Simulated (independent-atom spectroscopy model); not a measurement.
Simulated without chemical shifts from Dirac-Slater cross sections, dipole angular factors and TPP-2M paths; analyser transmission is flat. The TPP-2M gap parameter is set to 0, which shortens the paths if the solid is an insulator. At this photon energy non-dipole terms are ignored and TPP-2M is extrapolated. Listed are full shells bound by more than 14 eV, with kinetic energy above 150 eV and area above 1 % of the strongest (a doublet is listed only if both partners pass the cuts on binding and kinetic energy, and then whole if its stronger partner passes 1 %); Auger lines and the 2s levels of N, O and F are left out, and shallow levels are bands in real solids. Conditions: photon energy 9251.7 eV, 54.7° between source and analyser; density 3.73 g/cm³.

Question: Every element of the compound shows at least one peak. Which elements are present, and in what ratio?

| binding energy (eV) | relative intensity |
| --- | --- |
| 63.5 | 1.3 |
| 100.0 | 5.4 |
| 103.5 | 3.0 |
| 149.7 | 7.7 |
| 159.5 | 10.6 |
| 532.0 | 34.0 |
| 1070.8 | 20.6 |
| 1116.4 | 36.7 |
| 1143.2 | 20.2 |
| 1299.0 | 63.8 |
| 1839.0 | 100.0 |

In this model the signal per atom, relative to the largest, is 0.322 for the peak at 1070.8, 1.00 for the peak at 1299.0, 0.784 for the peak at 1839.0, 0.0888 for the peak at 532.0.

Answer: NaGaSi₂O₆. Assignments: 63.5 Na 2s, 100.0 Ga 3p3/2, 103.5 Ga 3p1/2, 149.7 Si 2s, 159.5 Ga 3s, 532.0 O 1s, 1070.8 Na 1s, 1116.4 Ga 2p3/2, 1143.2 Ga 2p1/2, 1299.0 Ga 2s, 1839.0 Si 1s. Intensity over signal per atom gives Na 20.6/0.322 ≈ 64, Ga 63.8/1.00 ≈ 64, Si 100.0/0.784 ≈ 130, O 34.0/0.0888 ≈ 380, in the ratio 1 : 1 : 2 : 6.
